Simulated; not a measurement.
Gd (hcp (Mg type)), relaxed with r²SCAN (plane waves, PAW): a = b = 3.640 Å, c = 5.908 Å, α = β = 90.00°, γ = 120.00°.

```
Quantity                                                                        Value
---------------------------  --------------------------------------------------------
spin order and moments (μB)  ferromagnetic; net 7.93 per atom; largest site about 7.9
```

### Question
The same phase is relaxed and computed with r²SCAN+D4 in the same code. What are the cell and these values now?

### Answer
a = b = 3.628 Å, c = 5.885 Å, α = β = 90.00°, γ = 120.00°.

- spin order and moments (μB) = ferromagnetic; net 7.93 per atom; largest site about 7.9

Caveat: open 4f shells can settle in a state that is not the lowest. Spin orders computed, not proven ground states: Gd, hcp (Mg type) with r²SCAN ferromagnetic; Gd, hcp (Mg type) with r²SCAN+D4 ferromagnetic. All cells were relaxed under the symmetry of their starts (and spin orders); stability against distortions was not tested throughout. No Hubbard U is applied. Spin–orbit coupling is left out wherever it is not named.

Potentials: the earlier of the program's two PAW sets. The files were generated under PBE; for other functionals the program regenerates the frozen cores, and for LDA and PBEsol the local potential too.

The program is a plane-wave DFT code.
